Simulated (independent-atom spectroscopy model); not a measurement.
Calculated: angle-resolved photoelectron peak ratio of a uniform film on a substrate, with effective attenuation lengths from TPP-2M inelastic mean free paths (nominal band gaps) corrected for elastic scattering by the single-scattering albedo, Dirac-Hartree-Slater cross sections, magic-angle geometry in the dipole approximation. Angles are from the surface normal. Film AlN (3.01 g/cm³) on Si (2.33 g/cm³), photon energy 1486.7 eV, peaks N 1s (film) and Si 2s (substrate).

Attenuation lengths: 2.31 nm for the film peak in the film, 2.77 nm for the substrate peak in the film and 2.75 nm in the substrate.

Task: The model is R = R∞·[1 − exp(−d/(L_f cos θ))]/exp(−d/(L_s cos θ)), with L_f and L_s the lengths of the film and substrate peaks in the film, and R∞ = 1.401 the ratio of the two bulk signals. How thick is the film?

```
emission angle (°)  film/substrate ratio
                 0                  74.0
                10                  78.7
                20                  95.7
                30                   137
                40                   251
```

Result: d = 11 nm. At normal emission 1 − exp(−d/L_f) = 0.991 and exp(−d/L_s) = 0.0188, which gives R ≈ 74.0.
